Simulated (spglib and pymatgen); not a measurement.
```cif
data_S32Ti16
_chemical_formula_sum 'Ti16 S32'
_space_group_name_H-M_alt 'Fd-3m :1'
_space_group_IT_number 227
_space_group_name_Hall 'F 4d 2 3 -1d'
_cell_length_a 9.80848
_cell_length_b 9.80848
_cell_length_c 9.80848
_cell_angle_alpha 90.000
_cell_angle_beta 90.000
_cell_angle_gamma 90.000
loop_
_atom_site_label
_atom_site_type_symbol
_atom_site_symmetry_multiplicity
_atom_site_Wyckoff_symbol
_atom_site_fract_x
_atom_site_fract_y
_atom_site_fract_z
_atom_site_occupancy
Ti1 Ti 16 c 0.12500 0.12500 0.12500 1
S1 S 32 e 0.37242 0.37242 0.37242 1
```

Problem. Which lines does a powder of this crystal give with neutron radiation (λ = 1.5401 Å)?

Solution. Simulated powder pattern, neutron, λ = 1.5401 Å (kinematic, ideal powder, no thermal factors, coherent scattering alone; the 30 strongest lines at most, above 1 %, up to 2θ = 90°):

```csv
2θ (°),I/Imax (%),hkl
15.63,12,(111)
30.19,12,(311)
31.56,100,(222)
36.61,3.4,(400)
40.02,8.9,(331)
48.15,5.9,(511)+(333)
52.73,3.6,(440)
55.35,6.7,(531)
61.97,3.5,(533)
62.77,92,(622)
65.90,1.7,(444)
68.20,5.2,(711)+(551)
74.18,9.8,(731)+(553)
77.82,1.0,(800)
79.98,4.3,(733)
85.67,5.0,(751)+(555)
86.38,62,(662)
89.21,3.5,(840)
```

Coordinates from mp-9027 of the Materials Project (computed, not measured). (spglib and pymatgen; tolerance 0.01 Å.)
